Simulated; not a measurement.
MoN₂:
```
MoN2
1.0
    1.49133     0.86102     4.44916
   -1.49133     0.86102     4.44916
    0.00000    -1.72203     4.44916
Mo N
1 2
Direct
  0.99978   0.99978   0.99978
  0.41480   0.41480   0.41480
  0.25143   0.25143   0.25143
```
The run is spin-polarised; directions of the spins, atom by atom: 0 ↑ ↑.

Relaxed with PBE+D3(BJ). Special points in fractions of this cell's reciprocal vectors: Γ (0.000, 0.000, 0.000); T (0.500, 0.500, 0.500); H2 (0.808, 0.192, 0.500); H0 (0.500, -0.192, 0.192); L (0.500, 0.000, 0.000); S0 (0.346, -0.346, 0.000); S2 (0.654, 0.000, 0.346); F (0.500, 0.000, 0.500).

Problem. List the band energies nearest the Fermi level at these points for PBE+D3(BJ) in a plane-wave PAW code.

Solution. In eV from the Fermi level; about four levels below and three above (degenerate sets whole), none deeper than 8.9 eV; points with the same levels are listed once.

```csv
k,below,above
Γ ↑,-4.96 -4.96 -2.93 -2.93,1.00 1.91 3.45 3.45
T ↑,-5.02 -5.02 -2.80 -2.80 -1.64,2.30 3.59 3.59
H2 ↑,-3.70 -2.18 -0.71 -0.59,0.90 4.85 4.86
L ↑,-4.57 -3.65 -2.04 -0.26,0.26 2.54 2.96
S0 ↑,-3.69 -1.94 -0.85 -0.56,0.81 4.88 4.94
F ↑,-4.30 -3.73 -2.40 -0.87,0.05 2.57 2.81
Γ ↓,-4.77 -4.77 -2.67 -2.67,2.27 2.38 3.65 3.65
T ↓,-4.55 -2.55 -2.55 -0.68,2.99 3.78 3.78
H2 ↓,-3.48 -3.16 -1.70 -0.52,0.21 1.04 5.11
L ↓,-4.33 -4.23 -3.32 -1.74,0.44 1.01 2.68
S0 ↓,-3.63 -3.13 -1.51 -0.49,0.11 0.95 5.13
F ↓,-4.07 -4.06 -3.11 -2.08,0.03 0.56 2.72
```

Space group R3m. The start of the workflow was typed in or built on a structure type; neither database checked (COD, Materials Project) lists it. Whether it is the stable phase at ambient conditions was not checked. The cell was relaxed with PBE+D3(BJ) under the symmetry of its start; its stability against distortions is not shown here. Magnetic state: ferromagnetic, the only order run, not a proven ground state. The moments sit mainly on the two N atoms, and an antiparallel arrangement of them was not tried. Its formation energy is positive at this level, so the cell may be metastable or incomplete. No Hubbard U is applied. Scalar-relativistic: spin–orbit coupling is off unless named, which matters more the heavier the elements.

Potentials: the later of the program's two PAW sets.
